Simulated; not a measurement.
## Structure search: one RbWBr₅ candidate

All numbers below come from an electronic-structure code, DFT PBE, scalar-relativistic, plane waves, PAW. Cutoff 420 eV, Gaussian smearing, Γ-centred meshes. Cell and atoms relax first on a coarse mesh and then on a finer one. In between, the cell is made exact in the group found at 0.06 Å. In metals the finer mesh still leaves noise of several meV/atom or more. The steps can't lower the symmetry of their start.

The cell of RbWBr₅ is invented: species swapped into a database cell of DyIn5Rh (P4/mmm, No. 123), with Rb on the Dy sites, Br on the In sites and W on the Rh sites. Lengths were set from tabulated atomic sizes, so they are only a guess.

```xyz
7
Lattice="5.1678 0.0000 0.0000 0.0000 5.1678 0.0000 0.0000 0.0000 8.2829" Properties=species:S:1:pos:R:3 pbc="T T T"
Rb    0.0000    0.0000    0.0000
W     0.0000    0.0000    4.1414
Br    2.5839    2.5839    0.0000
Br    2.5839    0.0000    5.7921
Br    0.0000    2.5839    2.4908
Br    2.5839    0.0000    2.4908
Br    0.0000    2.5839    5.7921
```

Formation energies are uncorrected and refer to the elements' standard structures at the same level. The references include crystalline Br.

Q: What does it relax into?

A: The symmetry stays P4/mmm (No. 123). The volume per atom grows by 22.2 %, from 31.6 to 38.6 Å³. The shortest distance goes from 3.07 Å (W–Br) to 2.77 Å (W–Br). The ratio c/a of the conventional cell changes by a factor of 1.75. The energy falls by about 0.38 eV/atom (the start's value is from the coarse mesh). Conventional cell: a = 4.588 Å, c = 12.841 Å. Rb is surrounded by 4 Br at 3.24 Å; around W lie 8 Br at 2.77 Å; Br on a site of symmetry 4/mmm has 4 Rb at 3.24 Å; Br on a site of symmetry 2mm has 2 W at 2.77 Å and 5 Br at 3.11–3.24 Å.

```xyz
7
Lattice="4.5879 0.0000 0.0000 0.0000 4.5879 0.0000 0.0000 0.0000 12.8413" Properties=species:S:1:pos:R:3 pbc="T T T"
Rb    0.0000    0.0000    0.0000
W     0.0000    0.0000    6.4207
Br    2.2940    2.2940    0.0000
Br    2.2940    0.0000    7.9742
Br    0.0000    2.2940    4.8671
Br    2.2940    0.0000    4.8671
Br    0.0000    2.2940    7.9742
```

Q: How does it come out in energy, and is it a metal?

A: The energy over the elements is −0.44 eV/atom. The gap on the 8×8×4 mesh of the 7-atom cell is 0 eV (a metal). The net moment per atom is 0.28 μB and the moment by site is W 1.5 μB.

Whether it is stable depends on the other phases of the system, which aren't compared here.

The last run used collinear spin and Gaussian smearing of 0.10 eV. No dispersion correction is applied, so the spacing and binding between layers, chains or molecules are poorly described. Spin–orbit coupling, which can matter for W, is left out. The reference form of Br is held partly by dispersion forces, which this level lacks. The magnetic state reached may not be the lowest. Symmetry constrained the relaxation, so the result can be a saddle point. In all, the 4 runs took 12 min on 1 thread of Intel(R) Xeon(R) Platinum 8488C (Sapphire Rapids), on a shared host. Site moments count only spheres around the atoms; the net moment includes the space between them.
